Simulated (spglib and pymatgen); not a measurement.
CdI2: one structure

An unreduced description of a crystal follows.

```xyz
18
Lattice="4.5690 38.2190 -20.4972 6.2701 1.2792 3.7829 4.2381 -0.5060 0.4506" Properties=species:S:1:pos:R:3 pbc="T T T"
Cd     5.2727     3.2831     1.2117
Cd     8.6023    22.6059    -8.4064
Cd     9.6209    15.6843    -5.3195
Cd     8.7710    34.1578   -17.4619
Cd     7.6410    28.1650   -13.5623
Cd     8.4922     9.6987    -1.4246
I      2.9138     1.4304     0.8789
I      6.6704    10.6951    -3.6114
I      5.1726    13.4087    -6.9157
I      6.2440    20.7567    -8.7416
I     10.5914    33.1543   -15.2705
I      7.7991    16.6806    -7.5063
I     13.2200    36.4370   -15.8681
I      4.6911    23.1794   -11.8565
I      4.0438     7.4232    -3.0207
I     12.0906    30.4478   -11.9709
I      7.6311     5.1323     1.5469
I      9.4620    27.1651   -11.3732
```

What is the symmetry of this crystal? Give space group, standard cell and sites.

Trigonal, point group -3m, Pearson symbol hP18; the primitive cell holds 18 atoms. Sites, in one of the equivalent choices of origin:

Space group P-3m1 (No. 164); a = b = 4.292 Å, c = 43.397 Å, α = β = 90.00°, γ = 120.00°

| atom | site | symmetry | x | y | z |
|---|---|---|---|---|---|
| Cd | 2d | 3m. | 0.3333 | 0.6667 | 0.2500 |
| Cd | 2c | 3m. | 0.0000 | 0.0000 | 0.4167 |
| Cd | 2c | 3m. | 0.0000 | 0.0000 | 0.0834 |
| I | 2d | 3m. | 0.6667 | 0.3333 | 0.3771 |
| I | 2d | 3m. | 0.3333 | 0.6667 | 0.1231 |
| I | 2d | 3m. | 0.6667 | 0.3333 | 0.0436 |
| I | 2d | 3m. | 0.3333 | 0.6667 | 0.4563 |
| I | 2d | 3m. | 0.6667 | 0.3333 | 0.2103 |
| I | 2c | 3m. | 0.0000 | 0.0000 | 0.2896 |

Coordinates from mp-567402 of the Materials Project (computed, not measured). Worked out with spglib and pymatgen to 0.01 Å.
